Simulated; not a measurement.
IrW, first-principles data

IrW:
```yaml
crystal:
  lattice:
    - [4.48022, 0.00000, 0.00000]
    - [0.00000, 2.78455, 0.00000]
    - [0.00000, 0.00000, 4.85669]
  atoms:
    - { symbol: Ir, position: [0.25000, 0.50000, 0.32331] }
    - { symbol: Ir, position: [0.75000, 0.50000, 0.67669] }
    - { symbol: W, position: [0.25000, 0.00000, 0.82753] }
    - { symbol: W, position: [0.75000, 0.00000, 0.17247] }
```

Space group Pmma (No. 51); conventional cell a = 4.480 Å, b = 2.785 Å, c = 4.857 Å, α = 90.00°, β = 90.00°, γ = 90.00°.

Method: PBE (plane waves, PAW). The cell and atoms are relaxed at this level. Other levels are named where they apply.

Cell and energy:

* **Volume per atom**: 15.15 Å³
* **Density**: 20.61 g/cm³
* **Formation energy from the elements (no fitted shifts)**: -305 meV/atom

Electronic structure:

- Electronic character: metallic (no gap)
- Density of states at the Fermi level: 0.64 states/eV per atom (mean over ±0.08 eV)

The workflow started from a Materials Project entry (that database holds measured and hypothetical structures alike); the Crystallography Open Database files this formula in space group No. 51, but the cells were not matched. Whether it is the stable phase at ambient conditions was not checked. The cell was relaxed with PBE under the symmetry of its start; its stability against distortions is not shown here. No spin polarisation was allowed. Axis ratios of metals converge slowly with the k-mesh, so a and c are less sure than the volume. The references are the lowest solids computed at this level, not always the standard phases. Spin–orbit coupling is left out wherever it is not named.

Potentials: the later of the program's two PAW sets.
